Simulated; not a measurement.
Ag:
```
CELL_PARAMETERS angstrom
      2.77992     0.00000     0.00000
     -1.38996     2.40749     0.00000
      0.00000     0.00000     2.70427
ATOMIC_POSITIONS crystal
  Ag 0.00000 0.00000 0.00000
```

Relaxed with PBEsol. Special points in fractions of this cell's reciprocal vectors: Γ (0.000, 0.000, 0.000); M (0.500, 0.000, 0.000); K (0.333, 0.333, 0.000); A (0.000, 0.000, 0.500); L (0.500, 0.000, 0.500); H (0.333, 0.333, 0.500).

Q: List the band energies nearest the Fermi level at these points for PBEsol (plane waves, PAW).

A: In eV from the Fermi level; about four levels below (degenerate sets whole) and at most one above, none deeper than 8.9 eV; … stands for higher levels left out; points with the same levels are listed once.

```json
[
 {"k": "Γ", "below": "-4.55 -4.55 -2.70 -2.70", "above": "…"},
 {"k": "M", "below": "-3.89 -2.95 -2.44 -0.18", "above": "…"},
 {"k": "K", "below": "-4.69 -4.69 -3.52 -3.52", "above": "…"},
 {"k": "A", "below": "-4.34 -4.34 -3.65 -3.65 -1.14", "above": "…"},
 {"k": "L", "below": "-5.75 -4.09 -2.36 -2.02", "above": "4.33 …"},
 {"k": "H", "below": "-5.31 -5.31 -4.13 -4.13 -2.21", "above": "7.08 …"}
]
```

Space group P6/mmm (simple hexagonal). The start of the workflow was typed in or built on a structure type; neither database checked (COD, Materials Project) lists it. It is not the phase usual at ambient conditions (space group No. 225). The PBEsol relaxation kept the symmetry of its start. At this level the phase is mechanically unstable. No spin polarisation was allowed. Spin–orbit coupling is left out wherever it is not named.

Potentials: the later of the program's two PAW sets.
